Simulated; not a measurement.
Stress against strain in KLuS2

```xyz
4
Lattice="1.9745 1.1400 7.2903 -1.9745 1.1400 7.2903 0.0000 -2.2800 7.2903" Properties=species:S:1:pos:R:3 pbc="T T T"
K     0.0000    0.0000    0.0000
Lu    0.0000    0.0000   10.9355
S     0.0000    0.0000    5.1110
S     0.0000    0.0000   16.7600
```

Atom numbers follow the list: K1, Lu2, S3, S4.

The geometry is COD entry 2105802, unchecked; take it as a test cell.

Spin–orbit coupling is left out, though it moves levels of the heavy atoms by tenths of an eV or more.

The calculation used an electronic-structure code, DFT, LDA, all-electron LAPW, scalar-relativistic.

The runs use a Γ-centred 7×7×7 k mesh, Fermi–Dirac smearing of 0.01 eV, basis error target 1 meV/atom, no spin polarisation.

The strain is applied along the Cartesian axes of the cell as listed (the other components stay zero). Fractional coordinates are held (clamped ions).

σ is the change of stress from the unstrained cell, whose pressure is -3.84 GPa (positive in compression); in σ tension is positive, so slopes are stress–strain coefficients at that pressure.

Only quantities that a quadratic follows smoothly over the whole series are listed; rougher ones are left out.

```
εxx = εyy  σzz (GPa)  σxx (GPa)
  -0.0200      -1.27      -2.70
  -0.0100      -0.60      -1.29
   0.0000       0.00       0.00
   0.0200       0.98       2.26
```

(1) Fit the series and read off the stiffness at zero strain.

(2) One run, at εxx = εyy = 0.0100, is withheld. Predict its row.

Results:

(1) Least-squares fits y = p0 + p1 x + p2 x² to the rows give σzz (GPa): p1 = 56.3, p2 = -360; σxx (GPa): p1 = 124, p2 = -550. So C13 + C23 = 56 GPa and C11 + C12 = 124 GPa, for these axes.

(2) The fits give 0.53, 1.19; the run gave 0.52, 1.18.

Timing: 5 timed runs behind this (inputs of 4 atoms) took 40 to 55 s of wall time each (median 42 s), on one thread of AMD EPYC 7R43 (Zen 3) or Intel Xeon 6975P-C (Granite Rapids). Launch command: `dft run input.yaml --threads 1 --pin off --max-ram 4096MiB --backend cpu --events-out ev --progress --plain --runs-dir out`. The hosts were shared, so the times are rough. The program was a development build.
